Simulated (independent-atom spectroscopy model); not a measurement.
Tb₃S₃N: electron backscattering and penetration

Material: Tb₃S₃N, density 6.57 g/cm³ (from a DFT-relaxed cell). Monte Carlo simulation with 6000 electron tracks, free-atom Dirac elastic cross sections and the Joy-Luo stopping power; no straggling, secondaries or channelling.

Input settings:

```yaml
task: "sem"
elements: ["Tb", "S", "N"]
counts: [3, 3, 1]
density: 6.57   # g/cm^3
beam_energy: [15, 25, 30]   # keV
tilt: 0   # deg
```

Beam tilt 0° from the normal.

| beam (keV) | backscatter coefficient | mean exit energy / beam energy | depth holding 99 % of tracks (nm) | median deposition depth (nm) | radius holding 90 % of exits (nm) |
| --- | --- | --- | --- | --- | --- |
| 15 | 0.40 | 0.74 | 920 | 270 | 480 |
| 25 | 0.40 | 0.74 | 2100 | 610 | 1100 |
| 30 | 0.41 | 0.74 | 2800 | 810 | 1500 |

Run: 2.6 s of CPU time on 1 thread of Intel(R) Xeon(R) Processor @ 2.60GHz (shared host), peak memory 0.87 GiB.
